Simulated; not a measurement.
# One compound in many structure types

A comparison from first-principles data. Relaxing one composition in several structure types shows which are competitive, which pressure would favour, and how volume and gap change with structure.

SiO2, P3₂21 hP9 serves as the reference. The reference is the lowest phase computed, which need not be the stable form in nature.

**Data**

Where the numbers come from: energy: r²SCAN, total energy at 0 K with the change to a 700 eV cutoff added (comparable within one formula alone); volume per atom: r²SCAN, relaxed cell; gap: r²SCAN; bulk modulus: r²SCAN, equation-of-state fit.

The figures follow from the printed values by these rules: ΔE = E − E_ref; ΔV = V − V_ref; temperature scale ΔE/k_B = 11.605 K/meV × ΔE.

| crystal | E (eV/atom) | V (Å³/atom) | gap (eV) | B₀ (GPa) | ΔE (meV/atom) | ΔV (Å³/atom) | ΔE/k_B (K) |
|---|---|---|---|---|---|---|---|
| SiO2, P3₂21 hP9, reference | −593.369 | 12.62 | 6.60 | 39.3 | 0.0 | 0.00 | 0 |
| SiO2, P6₄22 hP9 | −593.358 | 13.65 | 6.29 | 144 | 11.0 | 1.03 | 130 |
| SiO2, I4/mmm tI24 | −593.346 | 17.42 | 6.08 | 137 | 23.0 | 4.80 | 270 |
| SiO2, rutile | −593.226 | 7.79 | 6.51 | 296 | 143.0 | −4.83 | 1700 |

Runs started from generated or typed cells of the structure named: SiO2, rutile. No claim is made that this is a known or stable phase: SiO2, I4/mmm tI24. Known as high-pressure phases, here at zero pressure: SiO2, rutile. Known as high-temperature phases, here as static cells: SiO2, P6₄22 hP9 (β-quartz), held in its high symmetry, without the tilts that lead to α-quartz (the reference), so its B₀ is that of the stiff ideal framework and not of the hot crystal. Dynamically unstable, with imaginary phonons beyond 50i cm⁻¹ at the level named: SiO2, I4/mmm tI24 (r²SCAN). Spin–orbit coupling is left out unless named.

**Worked example**

The steps for SiO2, I4/mmm tI24:

1. ΔE = 1000 × (−593.346 − (−593.369)) = 23.0 meV/atom
2. ΔV = 17.42 − 12.62 = 4.80 Å³/atom
3. ΔE/k_B: 11.605 × 23.0 = 270 K

**Result**

Ranking by ΔE, lowest first: SiO2, P3₂21 hP9 (0.0 ± 5.0), SiO2, P6₄22 hP9 (11.0 ± 5.0), SiO2, I4/mmm tI24 (23.0 ± 5.0), SiO2, rutile (143.0 ± 5.0). The ± follows from allowances picked for this note (energy 0.004 eV/atom, 3 meV/atom on the figure itself), carried to first order and added in quadrature, each row's own inputs moving alone; ≈ joins neighbours closer than their two ± added in quadrature.

Wanted are low ΔE and low volume per atom; no other row betters these on both counts: SiO2, P3₂21 hP9 (0.0, 12.62); SiO2, rutile (143.0, 7.79). The reference is on the front.

Denser than the reference, so favoured by pressure; with fixed volumes the enthalpies cross at P ≈ 0.1602 ΔE/|ΔV|: SiO2, rutile 0.1602 × 143.0/4.83 = 4.7 GPa. Each is against the reference alone, so another phase may come first, and differences in compressibility move them.

**Caveats**

Vibrational free energy is left out, and phases that were not computed could lie lower. Rows are a sample of the computed phases of this formula. Limits of the draw: a spread of over 30 meV/atom, none over 0.9 eV/atom above the reference, within 8 meV/atom of the lowest or within 3 meV/atom of a neighbour. As a rule kept out of such tables: 4f compounds, open-shell compounds run without a Hubbard term, cells close to a higher symmetry, and runs set to a pressure or over 12 % in volume from the crystal's fullest run.
